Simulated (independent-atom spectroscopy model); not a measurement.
NaLaTiO₄: ion backscattering

Material: NaLaTiO₄, density 4.797 g/cm³ (from a DFT-relaxed cell). Calculated for a thin film: kinematic factor at the mean atomic weight, Rutherford cross section in the laboratory frame with L'Ecuyer screening, area = atoms × cross section. Energy loss, isotope splitting and nuclear resonances are left out, resolution is ideal, and atoms about as light as the ion give no peak.

Input settings:

```yaml
task: "rbs"
elements: ["Na", "La", "Ti", "O"]
counts: [1, 1, 1, 4]
density: 4.797   # g/cm^3
ion: "He"
ion_energy: 1.5   # MeV
scattering_angle: 160   # deg
```

Conditions: 1.5 MeV ⁴He ions, scattering angle 160°.

| energy (keV) | assignment | relative intensity | kinematic factor | cross section (b/sr) |
| --- | --- | --- | --- | --- |
| 556 | O | 7.1 | 0.3708 | 0.139 |
| 758 | Na | 3.6 | 0.5053 | 0.279 |
| 1084 | Ti | 14.9 | 0.7224 | 1.16 |
| 1341 | La | 100.0 | 0.8942 | 7.83 |
